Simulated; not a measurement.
## Si2Mo — electric field gradients

The cell is an entry of the Crystallography Open Database (COD).

```yaml
crystal:
  lattice:
    - [-1.60000, 1.60000, 3.93050]
    - [1.60000, -1.60000, 3.93050]
    - [1.60000, 1.60000, -3.93050]
  atoms:
    - { symbol: Si, position: [0.33300, 0.33300, 0.00000] }
    - { symbol: Si, position: [0.66700, 0.66700, 0.00000] }
    - { symbol: Mo, position: [0.00000, 0.00000, 0.00000] }
```

Atom numbers follow the list; atoms alike are taken as one site, whose name carries the number of the first.

Computed with an electronic-structure code: DFT, PBE, plane waves and PAW, scalar-relativistic, 420 eV cutoff, Γ-centred 19×19×19 k-points, Fermi–Dirac smearing 0.02 eV.

Conventions: |V_zz| ≥ |V_yy| ≥ |V_xx|, η = (V_xx − V_yy)/V_zz, C_Q = eQV_zz/h.

⁹⁵Mo: I = 5/2, Q = -22.00 mb. Quadrupole moments are those of Pyykkö's year-2017 table.

(1) Which values are expected at the nuclei?

Answers

(1) 

```
site  atoms (order as listed)                          first shell  V_xx, V_yy, V_zz (10²¹ V/m²)     η  C_Q (MHz)
  Si                     1, 2  5 Si at 2.61–2.63 Å, 5 Mo at 2.62 Å             0.58, 0.58, -1.17  0.00          –
  Mo                        3                      10 Si at 2.62 Å             2.90, 2.90, -5.80  0.00       3.09
```

An axis of threefold or higher order runs through Si and Mo, so V_zz lies along it and η is zero.

Si has no stable isotope with a ground-state quadrupole moment in the table, so no C_Q is given.

The largest force is 0.3 eV/Å, so the atoms aren't at the calculated equilibrium and relaxing them would move these values. With no gap above 0.1 eV, as in a metal, the gradients can converge slowly in k. Without spin–orbit coupling (the program notes it for Mo) the gradients can shift by some per cent, and by up to a factor of two, as the program warns.

The run behind this (3 atoms in its input) took 22 s (wall time) on one thread of Arm Neoverse V1, with a peak memory of 0.55 GiB. The command was `dft run input.yaml --threads 1 --pin off --max-ram 3072MiB --backend cpu --events-out ev --progress --plain --runs-dir out`. The host was shared, and the program was a development build.
